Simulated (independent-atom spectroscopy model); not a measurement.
HoAl₂Ge₂: X-ray fluorescence

Material: HoAl₂Ge₂, density 5.926 g/cm³ (from a DFT-relaxed cell). Simulated primary fluorescence of a thick homogeneous sample (Sherman equation, xraylib cascade cross sections); no secondary enhancement or detector response. Only a fixed set of main lines is modelled (Kα, Kβ; from Sc Lℓ, Lη, Lα, Lβ1-4,6,15, Lγ1-3; from Gd Mα and Mβ, which are rough), and Siegbahn partners within 80 eV are merged at their weighted mean. Lines under 1 keV or 0.3 % are left out.

Conditions: 20.216 keV photons, incidence 90°, take-off 30° from the surface.

```
energy (keV)  assignment  relative intensity  depth (μm)
       1.188    Ge Lα1,2                0.32        0.57
       5.943       Ho Lℓ                0.69         3.8
       6.716    Ho Lα1,2                21.6         5.1
       6.790       Ho Lη                0.37         5.2
       7.471      Ho Lβ4                 3.8         6.5
       7.526      Ho Lβ1                17.7         6.6
       7.653      Ho Lβ3                 5.6         6.8
       7.910   Ho Lβ2,15                 5.3         7.4
       8.757      Ho Lγ1                 2.4         5.0
       9.072    Ho Lγ2,3                 1.5         4.3
       9.876    Ge Kα1,2               100.0         4.7
      10.980    Ge Kβ1,3                18.2         6.0
      11.101      Ge Kβ2                0.41         6.1
```

The depth is the 1/e sampling depth of each line in this geometry.

No peak is listed for Al: its lines are not excited, lie outside the range or fall under the cut.
